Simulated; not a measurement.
Consider the following.

MgZnO$_{2}$:
```
MgZnO2
1.0
    1.50290     0.86770     4.86959
   -1.50290     0.86770     4.86959
    0.00000    -1.73540     4.86959
Mg Zn O
1 1 2
Direct
  0.00000   0.00000   0.00000
  0.50000   0.50000   0.50000
  0.25208   0.25208   0.25208
  0.74792   0.74792   0.74792
```

This is the PBEsol-relaxed structure.

Q: All from plane-wave PAW PBEsol, unless another level is named. Estimate the electronic dielectric constant ε∞ (DFPT).

A: 4.13 (xx = yy), 4.05 (zz).

Q: And the Born charges (a third of the trace)?

A: Mg +2.13, Zn +2.23, O -2.18 e.

Space group R-3m. The first step of the workflow began from a Materials Project structure, measured or hypothetical; the Crystallography Open Database copy checked does not list it. With Mg and Zn taken as one species the cell has the higher symmetry Fm-3m, so it may be an ordered model of a mixed-site phase. Whether it is the stable phase at ambient conditions was not checked. The PBEsol relaxation kept the symmetry of its start; of distortions, only those at the zone centre were tested.

Potentials: the later of the program's two PAW sets.
